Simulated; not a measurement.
A starting guess for SiC$_{2}$:

```
CELL_PARAMETERS angstrom
      3.24000     0.00000     0.00000
      0.00000     3.24000     0.00000
      0.00000     0.00000     6.42000
ATOMIC_POSITIONS crystal
  Si 0.00000 0.00000 0.25000
  Si 0.00000 0.00000 0.75000
  C  0.00000 0.50000 0.10436
  C  0.50000 0.00000 0.60436
  C  0.00000 0.50000 0.89564
  C  0.50000 0.00000 0.39564
```

What pressure and largest force component does DFT-PBEsol with PAW potentials find here?

8.8 GPa and 0.55 eV/Å.

Cell and atoms are relaxed under the start's symmetry. What changes?

The volume grows by 1.6 % and the energy changes by -73 meV/atom; space group P4_2/mmc. Structure at the end of this first relaxation, on a coarse k-mesh:
```
CELL_PARAMETERS angstrom
      3.15736     0.00000     0.00000
      0.00000     3.15736     0.00000
      0.00000     0.00000     6.87023
ATOMIC_POSITIONS crystal
  Si 0.00000 0.00000 0.25000
  Si 0.00000 0.00000 0.75000
  C  0.00000 0.50000 0.09916
  C  0.50000 0.00000 0.59916
  C  0.00000 0.50000 0.90084
  C  0.50000 0.00000 0.40084
```

The start of the workflow was typed in or built on a structure type; neither database checked (COD, Materials Project) lists it. Its standing as an ambient phase is unchecked. The PBEsol relaxation kept the symmetry of its start; its stability against distortions is not shown here. Its formation energy is positive at this level, so the cell may be metastable or incomplete.

Potentials: the earlier of the program's two PAW sets. The files were generated under PBE; for other functionals the program regenerates the frozen cores, and for LDA and PBEsol the local potential too.
